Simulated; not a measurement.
Polymorphs of Te2Mo, each relaxed with the unnamed program at the PBE level (PAW):

A: P6_3/mmc, a = 3.5565 Å, b = 3.5565 Å, c = 15.3439 Å, α = 90.00°, β = 90.00°, γ = 120.00°

B: P-3m1, a = b = 3.5087 Å, c = 7.9264 Å, α = β = 90.00°, γ = 120.00°

C: fluorite or antifluorite type (Fm-3m), a = b = c = 6.655 Å, α = β = γ = 90.00°

D: R-3m, a = 3.5079 Å, b = 3.5079 Å, c = 22.0215 Å, α = 90.00°, β = 90.00°, γ = 120.00°

E: Pnnm, a = 6.039 Å, b = 6.839 Å, c = 3.505 Å, α = 90.00°, β = 90.00°, γ = 90.00°

Order them by energy per atom at 0 K (lowest first) at the level PBE.

A (+0 meV/atom), D (+164 meV/atom), B (+171 meV/atom), E (+180 meV/atom), C (+523 meV/atom)

Give each one's gap.

A 0.97 eV; B no gap; C no gap; D no gap; E no gap.

Constructed cells (a structure type filled with these elements, in neither database checked): C; D; E. Not the usual ambient phase: B; C; D; E. Weakly bound layers, chains or molecules computed without a dispersion correction, so cells and soft constants are ill determined: A; B; D. All cells were relaxed under the symmetry of their starts (and spin orders); stability against distortions was not tested throughout. Rows with no word on spin ran without spin polarisation. Spin–orbit coupling is left out wherever it is not named.

Energies hold the estimated change up to a 700 eV cutoff; steps of a few meV lie near the error of the meshes.

Potentials: the later of the program's two PAW sets.
